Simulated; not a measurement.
RuF$_{3}$:
```
RuF3
1.0
    5.19768     0.00000     0.00000
   -2.59884     4.50132     0.00000
    0.00000     0.00000    31.00000
Ru F
2 6
Direct
  0.33333   0.66667   0.50000
  0.66667   0.33333   0.50000
  0.34622   0.00000   0.46546
  0.65378   0.00000   0.53454
  0.65378   0.65378   0.46546
  0.00000   0.65378   0.53454
  0.34622   0.34622   0.53454
  0.00000   0.34622   0.46546
```
The run is spin-polarised; directions of the spins, atom by atom: ↑ ↑ 0 0 0 0 0 0.
The layer is periodic in x and y and isolated along z.

Relaxed with r²SCAN+D4.

Task: All from the unnamed program at the r²SCAN+D4 level (PAW), unless another level is named. Give the band gap.

Result: 0.43 eV (direct).

Task: And the electron effective mass, in the valley at Γ?

Result: 2.5 mₑ.

Task: What about the electron affinity (Kohn–Sham)?

Result: 6.28 eV.

Task: And the hole effective mass, in the valley at Γ?

Result: band 1: 6.7 mₑ; band 2: 2.1 mₑ.

Space group P-31m (BiI3-type). The layer was typed in or built on a layer type; whether it exists free-standing was not checked. Symmetry was held in the r²SCAN+D4 relaxation; whether a distortion lowers the energy is not shown. The final state is ferromagnetic, chosen from 3 collinear starts compared on coarse meshes (ties went to the first, and starts can fall back to one state), not a proven ground state. Other orbital occupations within this spin state were not tried. No Hubbard U is applied. Spin–orbit coupling is left out wherever it is not named.

Potentials: the later of the program's two PAW sets.
